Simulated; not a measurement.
A generator proposed this cell of Al3Ga.

```
Al Ga
1.0
     2.26943   -3.50631    0.00000
     2.26943    3.50631    0.00000
     0.00000    0.00000    4.10752
Al Ga
3 1
Direct
  0.68244 0.31756 0.00000
  0.31756 0.68244 0.00000
  0.00000 0.00000 0.50000
  0.00000 0.00000 0.00000
```

Level of theory: DFT PBE, scalar-relativistic, plane waves, PAW. Cutoff 420 eV; k points 4×4×4 on the computed 4-atom cell (Γ-centred); Gaussian smearing, width 0.10 eV; no spin polarisation.

Energies over the elements count from the elements' standard structures at the same level, with no fitted energy shifts.

**Question.** How far from equilibrium is it?

**Answer.** The pressure is 37.8 GPa (the mean over three directions, positive in compression), the largest force is 2.62 eV/Å, and the energy is +1.27 eV/atom against the elements. The shortest distance is 2.05 Å.

**Question.** How much does it gain on relaxing, and where does it end?

**Answer.** Relaxing gains about 0.72 eV/atom (the start's value is from the coarse mesh, so the gain is rough) in 17 ionic steps and ends at +0.55 eV/atom on the finer mesh. The symmetry goes from Cmmm (No. 65) to P6/mmm (No. 191). The end has the Li3N type. The volume per atom grows by 48.3 %, from 16.3 to 24.2 Å³. The shortest distance goes from 2.05 Å (Al–Ga) to 2.52 Å (Al–Ga). Conventional cell: a = 4.716 Å, c = 5.032 Å. Al on a site of symmetry -6m2 is surrounded by 3 Al at 2.72 Å and 3 Ga at 2.72 Å; around Al on a site of symmetry 6/mmm lie 2 Ga at 2.52 Å; around Ga lie 2 Al at 2.52 Å and 6 Al at 2.72 Å.

The last run used a 12×12×10 mesh (in the run's order of axes) for its 4-atom cell and Gaussian smearing of 0.10 eV. The relaxation can't lower the symmetry of the start. A structure relaxed within its symmetry needn't be a true minimum. Another cell of Al3Ga relaxed alike, in Cmmm, lies 0.52 eV/atom lower, so this cell isn't the stable form at this level.

Wall time of the runs with 4 atoms in the input, where recorded: PBE single point, 1 s; PBE cell relaxation (3 runs), 13 s to 7.6 min each. They ran on one thread of Intel Xeon 6975P-C (Granite Rapids). Launch command: `dft run input.yaml --threads 1 --pin off --max-ram 2560MiB --backend cpu --events-out ev --progress --plain --runs-dir out`. This isn't a like-for-like benchmark. The hosts were shared, and the program was a development build.
